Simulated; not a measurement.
Computed with an electronic-structure code, DFT PBE, scalar-relativistic, plane waves, PAW. Settings: cutoff 420 eV, Γ-centred meshes spaced at most about 0.3 Å⁻¹, and about 0.25 Å⁻¹ or finer for metals (2π included), Gaussian smearing. Collinear spin in cells that started with moments and kept them past the coarse steps, no spin elsewhere.

These are static total energies at zero pressure. All come from trial cells, and lower structures may exist.

Question: Order these relaxed structures of MnCo by energy, lowest first, with the energy over the lowest of them.
A.

```xyz
2
Lattice="2.8530 0.0000 0.0000 0.0000 2.8530 0.0000 0.0000 0.0000 2.8530" Properties=species:S:1:pos:R:3 pbc="T T T"
Mn    0.0000    0.0000    0.0000
Co    1.4265    1.4265    1.4265
```

B.

```xyz
2
Lattice="2.4794 0.0000 0.0000 -1.2397 2.1473 0.0000 0.0000 0.0000 4.7502" Properties=species:S:1:pos:R:3 pbc="T T T"
Mn    0.0000    0.0000    0.0000
Co    0.0000    0.0000    2.3751
```

C.

```xyz
2
Lattice="0.0000 2.3346 2.3346 2.3346 0.0000 2.3346 2.3346 2.3346 0.0000" Properties=species:S:1:pos:R:3 pbc="T T T"
Mn    0.0000    0.0000    0.0000
Co    2.3346    2.3346    2.3346
```

Answer: A (0 meV/atom), B (634 meV/atom), C (833 meV/atom). Forms: A caesium chloride type, Pm-3m, moments up to 2.8 μB; B P6/mmm, moments up to 2.5 μB; C rock salt type, Fm-3m, moments up to 2.4 μB. Counting all near atoms (those within 1.25 times the shortest distance at each site; a plus sign parts nearer from farther groups): A has Mn 8+6, Co 8+6; B has Mn 8, Co 8; C has Mn 6, Co 6.

Another magnetic order may lie lower. Cells relaxed within their symmetry can be saddle points. Some types were kept out of the candidates beforehand, so the set may lack a known form.

Time and hardware: 3 of the runs behind this (PBE cell relaxation; inputs of 2 atoms) took 87 s to 2.6 min of wall time each, on one thread of Intel Xeon at 2.7 GHz. Launch command: `dft run input.yaml --threads 1 --pin off --max-ram 2560MiB --backend cpu --events-out ev --progress --plain --runs-dir out`. The hosts were shared with other jobs. The program was a development build.
